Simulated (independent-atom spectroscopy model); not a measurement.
# Angle-resolved photoemission from 13 nm TiO₂ on MgO

Simulated: angle-resolved photoelectron peak ratio of a uniform film on a substrate, with effective attenuation lengths from TPP-2M inelastic mean free paths (nominal band gaps) corrected for elastic scattering by the single-scattering albedo, Dirac-Hartree-Slater cross sections, magic-angle geometry in the dipole approximation. Angles are from the surface normal. Film TiO₂ (4.1 g/cm³) on MgO (3.58 g/cm³), photon energy 5414.7 eV, peaks Ti 1s (film) and Mg 1s (substrate).

Attenuation lengths: 0.935 nm for the film peak in the film, 6.23 nm for the substrate peak in the film and 7.19 nm in the substrate.

The ratio is R = R∞·[1 − exp(−d/(L_f cos θ))]/exp(−d/(L_s cos θ)), with L_f and L_s the first two lengths and R∞ = 0.6335 the ratio of the bulk signals, which holds the third.

```
emission angle (°)  film/substrate ratio
                 0                  5.10
                10                  5.27
                20                  5.83
                30                  7.05
                40                  9.65
                45                  12.1
                50                  16.3
                55                  24.1
```
